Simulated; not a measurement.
MoS2 (R3m), relaxed with LDA (plane waves, PAW): a = b = 3.1264 Å, c = 17.9732 Å, α = β = 90.00°, γ = 120.00°.

| Item | Value |
|---|---|
| gap (eV) | 0.70 |
| ΔH_f (eV/atom) | -1.01 |
| electron conductivity mass (mₑ) | 0.57 |

Problem. The same phase is relaxed and computed with PBE+D3(BJ) in the same code. What are the cell and these values now?

Solution. a = b = 3.153 Å, c = 17.997 Å, α = β = 90.00°, γ = 120.00°.

- gap (eV) = 0.77
- ΔH_f (eV/atom) = -0.93
- electron conductivity mass (mₑ) = 0.61

MoS2, R3m (Mo on 3a, S on 3a, S on 3a), is made of weakly bound layers. LDA has no dispersion term but still binds them, and here its cell comes out close to that of PBE+D3(BJ). All cells were relaxed under the symmetry of their starts (and spin orders); stability against distortions was not tested throughout. Named crystals with no word on spin ran without spin polarisation. Spin–orbit coupling is left out wherever it is not named.

Potentials: the earlier of the program's two PAW sets. The files were generated under PBE; for other functionals the program regenerates the frozen cores, and for LDA and PBEsol the local potential too.

The program is a plane-wave DFT code.

Formation energies count from the lowest solids of the elements computed at the same level, not from gases.
